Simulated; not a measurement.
Given:

Starting cell, KNbO3 (cubic perovskite):

```
KNbO3
1.0
    4.02640     0.00000     0.00000
    0.00000     4.02640     0.00000
    0.00000     0.00000     4.02640
K Nb O
1 1 3
Cartesian
  0.00000   0.00000   0.00000
  2.01320   2.01320   2.01320
  0.00000   2.01320   2.01320
  2.01320   2.01320   0.00000
  2.01320   0.00000   2.01320
```

In this cell atom 1 (K, nearest neighbour O at 2.847 Å; its periodic images, 4.0 Å or more away, move with it) is moved by u·(0.707, 0.707, 0.000) + v·(0.000, 0.000, 1.000); the rest is frozen.

The numbers are results of PBE (plane waves to 420 eV, PAW, scalar-relativistic), not measurements. k mesh 7×7×7 (Γ-centred), Fermi-Dirac smearing 0.05 eV. E stands for the smeared free energy. KNbO3 is run without spin polarisation. KNbO3 was relaxed with its symmetry unable to fall. This is a high-temperature form of KNbO3. ΔE is measured from the undisplaced structure. Axes are in Å.

The scan covers u from -0.430 to 0.430 Å in 5 points and v from -0.430 to 0.430 Å in 5 points.

Q: Is the undisplaced position a minimum, a maximum or a saddle of this map?

A: A minimum.

Q: What are the two principal curvatures of the energy at the centre?

A: 3.6 eV/Å², isotropic.

(For displaced atoms, the force is minus the slope of the energy, and its curvature is a force constant, which sets phonon frequencies.)
